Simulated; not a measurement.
Q: MoP in space group P-6m2 (No. 187; Mo on 1a, P on 1d) is relaxed with plane-wave PAW LDA. What lattice parameters of the conventional cell result?

A: a = 3.191 Å, c = 3.157 Å.

Q: Is it a metal or does it have a gap at this level?

A: No gap at this level.

Symmetry was held in the LDA relaxation; of distortions, only those at the zone centre were tested. The run is not spin-polarised. Spin–orbit coupling is left out wherever it is not named.

Potentials: the earlier of the program's two PAW sets. The files were generated under PBE; for other functionals the program regenerates the frozen cores, and for LDA and PBEsol the local potential too.
